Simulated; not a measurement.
TiTe$_{2}$ (rutile), relaxed and computed with several functionals (plane waves, PAW).

```tsv
functional	a (Å)	c (Å)	V (Å³/atom)	ΔH_f (eV/atom)
PBEsol	6.686	3.644	27.16	-0.59
PBE	6.761	3.766	28.70	-0.58
r²SCAN	[?]	[?]	[?]	[?]
```

Q: Fill in the missing entries.

A: 
- r²SCAN, a (Å): 6.724
- r²SCAN, c (Å): 3.805
- r²SCAN, V (Å³/atom): 28.67
- r²SCAN, ΔH_f (eV/atom): -0.69

Constructed cells (a structure type filled with these elements, in neither database checked): TiTe2, P4_2/mnm (Ti on 2a, Te on 4f); TiTe2, rutile. All cells were relaxed under the symmetry of their starts (and spin orders); stability against distortions was not tested throughout. Named crystals with no word on spin ran without spin polarisation. Spin–orbit coupling is left out wherever it is not named.

Potentials: the earlier of the program's two PAW sets. The files were generated under PBE; for other functionals the program regenerates the frozen cores, and for LDA and PBEsol the local potential too.

The program is a plane-wave DFT code.

Formation energies count from the lowest solids of the elements computed at the same level, not from gases.
